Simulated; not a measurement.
An acoustic mirror alternates quarter-wave layers of high and low impedance; the larger the ratio, the fewer layers.

The yardstick is bcc W. Each row is paired with the reference. Frequency 5 GHz, 3 pairs, polycrystalline averages.

Levels of theory: density: r²SCAN, relaxed cell; longitudinal speed: r²SCAN, elastic tensor, Hill average.

Model phases, started by placing the elements on a structure type or from a typed cell, with no claim that they are known: NbP (P-6m2, hP2). Runs started from generated or typed cells of the structure named: TiAl; CuAl2; fcc Al; NiAl; CoAl; fcc Cu; ScAl3; bcc W. Over 15 meV/atom above the lowest phase of their formula at hand: CuAl2 (51 meV/atom, r²SCAN). Magnetic states: CoAl ferromagnetic, as set for this run. Magnetic at some levels of our runs and not at others: CoAl. Functionals of the SCAN family are commonly reported to give itinerant 3d magnets too large moments and volumes. Run without spin polarisation: NiAl. Spin–orbit coupling is left out unless named.

Working rules: Z = ρ v_l; layer = v_l/4f; ratio = larger Z over smaller Z; isolation ≈ 20 × 3 × log₁₀(ratio), up to a constant set by the substrate.

| crystal | density (g/cm³) | v_l (km/s) | impedance (MRayl) | quarter wave (nm) | impedance ratio | isolation (dB) |
|---|---|---|---|---|---|---|
| TiAl (P4/mmm) | 3.87 | 7.60 | 29.41 | 380 | 3.447 | 32 |
| CuAl2 (I4/mcm) | 4.52 | 6.19 | [?] | [?] | [?] | [?] |
| fcc Al | 2.82 | 7.26 | 20.47 | 363 | 4.953 | 42 |
| NiAl (CsCl type) | 6.06 | 6.90 | [?] | [?] | [?] | [?] |
| CoAl (CsCl type) | 6.33 | 7.52 | [?] | [?] | [?] | [?] |
| fcc Cu | 9.22 | 5.10 | 47.02 | 255 | 2.156 | 20 |
| ScAl3 (Cu3Au type) | 3.07 | 8.09 | 24.84 | 405 | 4.081 | 37 |
| NbP (P-6m2, hP2) | 6.42 | 7.37 | 47.32 | 369 | 2.142 | 20 |
| bcc W, reference | 19.20 | 5.28 | 101.38 | 264 | 1.000 | 0 |

Task: What belongs in the gaps?

Result: 
- CuAl2: Z = 4.52 × 6.19 = 27.98 MRayl; quarter wave: 6.19 km/s/(4 × 5 GHz) = 310 nm; impedance ratio: larger of 27.98/101.38 and its inverse = 3.623; isolation: 20 × 3 × log₁₀(3.623) = 34 dB.
- NiAl: Z = 6.06 × 6.90 = 41.81 MRayl; quarter wave: 6.90 km/s/(4 × 5 GHz) = 345 nm; impedance ratio: larger of 41.81/101.38 and its inverse = 2.425; isolation: 20 × 3 × log₁₀(2.425) = 23 dB.
- CoAl: Z = 6.33 × 7.52 = 47.60 MRayl; quarter wave: 7.52 km/s/(4 × 5 GHz) = 376 nm; impedance ratio: larger of 47.60/101.38 and its inverse = 2.130; isolation: 20 × 3 × log₁₀(2.130) = 20 dB.

Ranking by impedance ratio, highest first: fcc Al (4.953 ± 0.16), ScAl3 (4.081 ± 0.13), CuAl2 (3.623 ± 0.11), TiAl (3.447 ± 0.11), NiAl (2.425 ± 0.077), fcc Cu (2.156 ± 0.068) ≈ NbP (P-6m2, hP2) (2.142 ± 0.068) ≈ CoAl (2.130 ± 0.067). The ± follows from allowances picked for this note (density 1 %, longitudinal speed 3 %), carried to first order and added in quadrature, each row's own inputs moving alone; ≈ joins neighbours closer than their two ± added in quadrature.

Sputtered films are textured or amorphous and softer than these crystals; shear waves need a mirror of their own. Where several phases of a formula are at hand, those over 0.1 eV/atom above the lowest were not drawn (by r²SCAN where it compared them, else by the largest value; a layered or molecular lowest phase counts only with a dispersion term); other phases could lie lower still. Rows are a sample by related chemistry or structure, familiar materials first, kept where one row at least reaches a ratio of 2.5. Limits of the draw: impedance over 8 MRayl; for moduli and speeds, an anisotropy index under 2.5, no layered crystals; no unfamiliar magnets, and cubic perovskites only if shown or known to be stable. As a rule kept out of such tables: 4f compounds, open-shell compounds run without a Hubbard term, cells found unstable in the tests at hand, cells close to a higher symmetry, and runs set to a pressure or over 12 % in volume from the crystal's fullest run.
